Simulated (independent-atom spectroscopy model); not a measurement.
**X-ray reflectivity of In / SiO₂**

Calculated: specular X-ray reflectivity by Parratt recursion with Névot-Croce roughness and Henke factors; no beam divergence or background; θ is the grazing angle of incidence, not 2θ. Photon energy 10000 eV; layers from the top.

| layer | density (g/cm³) | thickness (nm) | roughness of its top (nm) |
| --- | --- | --- | --- |
| In | 6.77 | 1.71 | 0.47 |
| SiO₂ | 2.2 | substrate | 0.57 |

```tsv
θ (°)	log₁₀ R
0.1	-0.02
0.15	-0.05
0.2	-0.76
0.25	-1.20
0.3	-1.46
0.35	-1.67
0.4	-1.84
0.45	-1.99
0.5	-2.13
0.55	-2.25
0.6	-2.38
0.65	-2.49
0.7	-2.61
0.75	-2.72
0.8	-2.84
0.85	-2.95
0.9	-3.06
0.95	-3.18
1	-3.29
1.05	-3.41
1.1	-3.53
1.15	-3.66
1.2	-3.78
1.25	-3.91
1.3	-4.04
1.35	-4.18
1.4	-4.31
1.45	-4.46
1.5	-4.60
1.55	-4.75
1.6	-4.90
1.65	-5.06
1.7	-5.22
1.75	-5.37
1.8	-5.53
1.85	-5.69
1.9	-5.84
1.95	-5.98
2	-6.10
2.05	-6.22
2.1	-6.32
2.15	-6.41
2.2	-6.48
2.25	-6.56
2.3	-6.63
2.35	-6.69
2.4	-6.76
2.45	-6.84
2.5	-6.91
2.55	-6.99
```

The reflectivity stays below one half from 0.2° on. Away from its ends the grid shows no minima deeper than 0.02 in log₁₀ R, and log₁₀ R is -7.0 at 2.55°.
